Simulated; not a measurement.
**SnTe3As and its competing phases**

These are results of DFT PBE, scalar-relativistic, plane waves, PAW, not measurements. Settings: cutoff 420 eV, Γ-centred meshes spaced at most about 0.3 Å⁻¹, and about 0.25 Å⁻¹ or finer for metals (2π included), Gaussian smearing. No spin polarisation.

Formation energies are uncorrected and refer to the elements' standard structures at the same level. The references include grey tin.

Temperature and zero-point effects are left out. Weakly bound directions are ill-defined at this level, which has no dispersion term (Te3As2 C2/m). These runs have no spin–orbit coupling, which can matter for Te. In SnTe3As Pm-3m an odd number of electrons in the primitive cell allows no gap without spin; a larger cell or a magnetic state could open one. The reference forms of As and Te are held partly by dispersion forces, which this level lacks.

The competitors are the elements and 6 reference phases of this chemical system (from databases or known types: Sn3As4, Sn4As3, SnAs, SnTe, Te3As2, TeAs2), relaxed at the same level; other known phases may be missing.

The candidate was reached from: PrBRh3 type (Pm-3m).

```cif
data_structure
_symmetry_space_group_name_H-M 'Pm-3m'
_symmetry_Int_Tables_number 221
_cell_length_a 5.6468
_cell_length_b 5.6468
_cell_length_c 5.6468
_cell_angle_alpha 90.000
_cell_angle_beta 90.000
_cell_angle_gamma 90.000
_cell_volume 180.05
loop_
_atom_site_label
_atom_site_type_symbol
_atom_site_symmetry_multiplicity
_atom_site_Wyckoff_symbol
_atom_site_fract_x
_atom_site_fract_y
_atom_site_fract_z
_atom_site_occupancy
Sn1 Sn 1 b 0.50000 0.50000 0.50000 1
Te1 Te 3 c 0.00000 0.50000 0.50000 1
As1 As 1 a 0.00000 0.00000 0.00000 1
```

**Question.** Where does it stand against these competitors?

**Answer.** Not stable. Its formation energy is 0.822 eV/atom. The lowest competing mixture at this composition is this:

| phase | space group | source | share of atoms | ΔE_f (eV/atom) |
| --- | --- | --- | --- | --- |
| Te | - | element | 0.1000 | 0.000 |
| Te3As2 | C2/m (No. 12) | COD | 0.5000 | -0.016 |
| SnTe | Fm-3m (No. 225) | Materials Project | 0.4000 | -0.288 |

The mixture lies at -0.123 eV/atom, and the candidate lies 0.94 eV/atom above it (0.95 eV/atom from unrounded values). The candidate matches no cell in the subsets of the Crystallography Open Database and the Materials Project at hand. A phase this far over the hull is unlikely to be made. 
